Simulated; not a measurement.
NaH (rock salt, Fm-3m) under volume change, PBEsol (plane waves, PAW), scaled uniformly.

| V (Å³/atom) | E − E(relaxed) (meV/atom) | P (GPa) | gap on the k-mesh (eV) |
|---|---|---|---|
| 12.512 | ? | ? | ? |
| 12.925 | 4.1 | 1.67 | 3.72 |
| 13.337 | 1.0 | 0.78 | 3.67 |
| 13.750 | 0.0 | 0.01 | 3.63 |
| 14.162 | 0.9 | -0.67 | 3.58 |
| 14.575 | ? | ? | ? |
| 14.987 | 7.2 | -1.76 | 3.49 |

Fill in the missing entries.


- 14.575, E − E(relaxed) (meV/atom): 3.4
- 14.575, P (GPa): -1.25
- 14.575, gap on the k-mesh (eV): 3.53
- 12.512, E − E(relaxed) (meV/atom): 9.7
- 12.512, P (GPa): 2.71
- 12.512, gap on the k-mesh (eV): 3.78

What does a third-order Birch–Murnaghan fit give for V₀, B₀ and B′?

V₀ = 13.75 Å³/atom, B₀ = 24.0 GPa, B′ = 3.7.

How does the gap respond to pressure near equilibrium?

dE_g/d ln V ≈ -1.6 eV, so dE_g/dP = −(dE_g/d ln V)/B₀ ≈ 66 meV/GPa (for the gap sampled on this mesh).

Symmetry was held in the PBEsol relaxation; of distortions, only those at the zone centre were tested.

Potentials: the later of the program's two PAW sets.
